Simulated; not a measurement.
V4GaS8 (space group F-43m)

```yaml
crystal:
  lattice:
    - [0.00000, 4.75432, 4.75432]
    - [4.75432, 0.00000, 4.75432]
    - [4.75432, 4.75432, 0.00000]
  atoms:
    - { symbol: Ga, position: [0.50000, 0.50000, 0.50000] }
    - { symbol: V, position: [0.68837, 0.10388, 0.10388] }
    - { symbol: V, position: [0.10388, 0.10388, 0.10388] }
    - { symbol: V, position: [0.10388, 0.10388, 0.68837] }
    - { symbol: S, position: [0.36243, 0.91272, 0.36243] }
    - { symbol: S, position: [0.91272, 0.36243, 0.36243] }
    - { symbol: S, position: [0.36243, 0.36243, 0.36243] }
    - { symbol: S, position: [0.36243, 0.36243, 0.91272] }
    - { symbol: V, position: [0.10388, 0.68837, 0.10388] }
    - { symbol: S, position: [0.39157, 0.86948, 0.86948] }
    - { symbol: S, position: [0.86948, 0.86948, 0.86948] }
    - { symbol: S, position: [0.86948, 0.86948, 0.39157] }
    - { symbol: S, position: [0.86948, 0.39157, 0.86948] }
```

The slice is a {110} plane (indices of the conventional cell) through the point (0.104, 0.688, 0.104) (fractional), spanned by u = [100] and v = [1 -1 -1] in vectors of this cell: u (6.72 Å) and v (9.51 Å, at 90° to u). It covers one period; positions are fractions (u, v).

Level of theory: PBEsol (plane waves to 420 eV, PAW, scalar-relativistic). k mesh 7×7×7. These are valence fields of a PAW run, semicore shells included where kept as valence: close to a nucleus they are smooth pseudo fields. The relaxation of V4GaS8 began in R3m and ended in this group. V4GaS8 is run without spin polarisation. V4GaS8 was relaxed with its symmetry unable to fall.

### Question
Predict the map of the valence electron density on the slice.

### Answer
```
|9988663333222211110000001111222233336688|
|6666443322221111111111111111112222334466|
|4444333322221122223333332222112222333344|
|5555443322222233334444443333222222334455|
|5555554433223344555555555544332233445555|
|5555554433223344555544555544332233445555|
|5555554433223344555522555544332233445555|
|5555554422223344555555555544332222445555|
|4444443322112233445555554433221122334444|
|3333222211112222334444443322221111222233|
|1111111111222222333333333322222211111111|
|0000001122223333334444443333332222110000|
|0000001122223333446677664433332222110000|
|0000111122223333557777775533332222111100|
|1111111111222233446677664433222211111111|
|2222111111112222334455443322221111111122|
|3333221111111122334444443322111111112233|
|4444332211112233445555554433221111223344|
|5555443322112233555555555533221122334455|
|5555553322222244555544555544222222335555|
|5555554422222244555544555544222222445555|
|5555443322112233555555555533221122334455|
|5555443311111122444455444422111111334455|
|4444332211111122223333332222111111223344|
|4433332222221111111111111111112222223333|
|6666443322222211110000001111222222334466|
|9988664433332211110000001111223333446688|
|9999774433332211110000001111223333447799|
```
Scale: ten equal steps from -1.64 (start of '0') to 1.22 (end of '9'), in the order '0123456789'. Values: log₁₀ of the valence density in e/Å³. The map has 20 points along u (two characters each, u = 0 at the left) and 28 along v (v = 0 in the bottom row). The scale is logarithmic, as a density can span decades between atoms and voids.
